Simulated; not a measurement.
TiAlB:
Space group Cmcm (No. 63); a = 3.2497 Å, b = 14.5718 Å, c = 3.0371 Å, α = β = γ = 90.00°

| atom | site | symmetry | x | y | z |
|---|---|---|---|---|---|
| Al | 4c | m2m | 0.0000 | 0.6946 | 0.2500 |
| B | 4c | m2m | 0.0000 | 0.5294 | 0.2500 |
| Ti | 4c | m2m | 0.0000 | 0.0828 | 0.7500 |
(The calculation used a cell of 6 atoms; values per cell refer to that cell.)

Relaxed at zero pressure with plane-wave PAW PBEsol.

### Question
The volume is raised by 6 % and shape and atoms relax at that volume. What pressure results, and how do the axes share the change?

### Answer
-7.5 GPa; a 1.6 %, b 3.0 %, c 1.3 %; the energy rises by 18 meV/atom.

### Question
Give the new structure.

### Answer

Space group Cmcm (No. 63); a = 3.302 Å, b = 15.005 Å, c = 3.077 Å, α = β = γ = 90.00°

| atom | site | symmetry | x | y | z |
|---|---|---|---|---|---|
| Al | 4c | m2m | 0.0000 | 0.6928 | 0.2500 |
| B | 4c | m2m | 0.0000 | 0.5282 | 0.2500 |
| Ti | 4c | m2m | 0.0000 | 0.0812 | 0.7500 |

The phase is kept; no other phase was compared at this pressure.

The start of the workflow was typed in or built on a structure type; neither database checked (COD, Materials Project) lists it. Whether it is the stable phase at ambient conditions was not checked. Symmetry was held in the PBEsol relaxation; whether a distortion lowers the energy is not shown. The run is not spin-polarised.

Potentials: the earlier of the program's two PAW sets. The files were generated under PBE; for other functionals the program regenerates the frozen cores, and for LDA and PBEsol the local potential too.
